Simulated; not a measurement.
BaBrF in space group P4/nmm (No. 129; Ba on 2c, Br on 2c, F on 2a) at seven volumes, r²SCAN (plane waves, PAW), shape and atoms relaxed at each. One row is withheld.

```json
[
 {"V (Å³/atom)": "23.206", "P (GPa)": "4.97", "gap on the k-mesh (eV)": "5.24"},
 {"V (Å³/atom)": "23.971", "P (GPa)": "3.01", "gap on the k-mesh (eV)": "5.30"},
 {"V (Å³/atom)": "24.736", "P (GPa)": "1.36", "gap on the k-mesh (eV)": "5.36"},
 {"V (Å³/atom)": "25.501", "P (GPa)": "0.00", "gap on the k-mesh (eV)": "5.41"},
 {"V (Å³/atom)": "26.266", "P (GPa)": "-1.12", "gap on the k-mesh (eV)": "5.45"},
 {"V (Å³/atom)": "27.031", "P (GPa)": "?", "gap on the k-mesh (eV)": "?"},
 {"V (Å³/atom)": "27.796", "P (GPa)": "-2.58", "gap on the k-mesh (eV)": "5.51"}
]
```

Question: Fit the shown pressures and predict the withheld one.

Answer: Third-order Birch–Murnaghan: P = (3/2)B₀(x^(7/2) − x^(5/2))[1 + (3/4)(B′ − 4)(x − 1)] with x = (V₀/V)^(2/3). Least squares on the six rows gives V₀ = 25.505 Å³/atom, B₀ = 39.59 GPa, B′ = 6.17. At V = 27.031, x = 0.9620 and P = -1.92 GPa. The run itself gave -1.98 GPa.

Question: Do the same for the gap.

Answer: A parabola in y = ln(V/V₀) gives E_g = 5.41 + (1.5)y + (-3)y² eV; at y = 0.0581 the fit, with its coefficients unrounded, gives 5.48 eV. The run gave 5.49 eV.

The workflow started from a Materials Project entry (that database holds measured and hypothetical structures alike); the Crystallography Open Database files this formula in space group No. 129, but the cells were not matched. Its standing as an ambient phase is unchecked. The cell was relaxed with r²SCAN under the symmetry of its start; its stability against distortions is not shown here. Spin–orbit coupling is left out wherever it is not named.

Potentials: the later of the program's two PAW sets.
